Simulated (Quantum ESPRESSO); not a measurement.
```yaml
crystal:
  lattice:
    - [2.89911, 1.67380, 4.88307]
    - [-2.89911, 1.67380, 4.88307]
    - [0.00000, -3.34760, 4.88307]
  atoms:
    - { symbol: Ca, position: [0.00000, 0.00000, 0.00000] }
    - { symbol: Sn, position: [0.50000, 0.50000, 0.50000] }
    - { symbol: F, position: [0.19537, 0.73234, 0.33869] }
    - { symbol: F, position: [0.80463, 0.26766, 0.66131] }
    - { symbol: F, position: [0.33869, 0.19537, 0.73234] }
    - { symbol: F, position: [0.66131, 0.80463, 0.26766] }
    - { symbol: F, position: [0.73234, 0.33869, 0.19537] }
    - { symbol: F, position: [0.26766, 0.66131, 0.80463] }
```
Geometry: a computed entry of the Materials Project; it was not checked against measured cells. It is CaSnF6 in R-3; whether this form has been observed was not checked. Stability against distortions was not tested. Forces on the atoms reach 0.19 eV/Å at this level.

A lattice sum over point charges, one formal value an element (Ca +2, Sn +4, F -1), with no Sternheimer factor, costs far less than a self-consistent run. Taken along the main axis of each site's self-consistent tensor, it gives:

```tsv
site	V along that axis, point charges (a.u.)
F (atoms 3, 4, 5, 6, 7, 8)	0.171
```

Q: How do the values of a PBE PAW density (pw.x of a modified build of Quantum ESPRESSO, JTH datasets) with the all-electron reconstruction of Petrilli and co-workers compare?

A: 
```json
[
 {"site": "F", "Vzz, PAW (a.u.)": "1.301", "PAW over point charges": "7.6"}
]
```
  Cores are frozen. Against all-electron runs on small test molecules, this scheme's |Vzz| missed by −6 to +4 % (−29 % in KF) on F.
